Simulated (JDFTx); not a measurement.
System: TiRh(001) (P4/mmm bulk; lattice of mp-2583, not re-optimised at this level), 1x1 cell of 5 atoms in 5 planes (Rh outermost, slab composition Ti2Rh3), area 8.65 Å² a face, 6.8 Å between the outermost planes in a cell 22.8 Å high; k mesh 8×8×1, Fermi width 0.01 Ha, no spin polarisation. Whether this polymorph is the ambient one wasn't checked. Neither spin polarisation nor a larger cell was tried.

Computed with JDFTx (a modified build): PBE, GBRV ultrasoft potentials, plane waves to 20/100 Ha. Vacuum. The outer atoms relax from bulk positions, keeping the cell's symmetry; the lattice is not PBE's own optimum in this code, and that strain can shift the moves by a few hundredths of an ångström. Input:

```
lattice \
  5.5569475393 0.0000000000 0.0000000000 \
  0.0000000000 5.5569475393 0.0000000000 \
  0.0000000000 0.0000000000 43.0857556415
coords-type Lattice
ion Rh 0.0000000000 0.0000000000 -0.1496039470 1
ion Rh 0.0000000000 0.0000000000 0.0000000000 0
ion Rh 0.0000000000 0.0000000000 0.1496039470 1
ion Ti 0.5000000000 0.5000000000 -0.0748019740 0
ion Ti 0.5000000000 0.5000000000 0.0748019740 0
ion-species pseudo/rh_pbe_v1.4.upf
ion-species pseudo/ti_pbe_v1.4.upf
elec-cutoff 20 100
elec-ex-corr gga-PBE
coulomb-interaction Slab 001
coulomb-truncation-embed 0 0 0
kpoint-folding 8 8 1
elec-smearing Fermi 0.01
lcao-params 10
elec-n-bands 47
electronic-scf nIterations 100 energyDiffThreshold 1e-07
ionic-minimize nIterations 10 energyDiffThreshold 1e-5 knormThreshold 4e-4
dump-name vac.$VAR
dump End State Ecomponents EigStats BandEigs Forces ElecDensity IonicPositions Fillings Kpoints Dtot
```

Question: How far do the free atoms of the upper face move along the normal, and how much energy is released?

Answer: Rh (atom 3) -0.22 Å (positive: outward). The free energy falls by 0.277 eV per cell, 257 mJ/m².
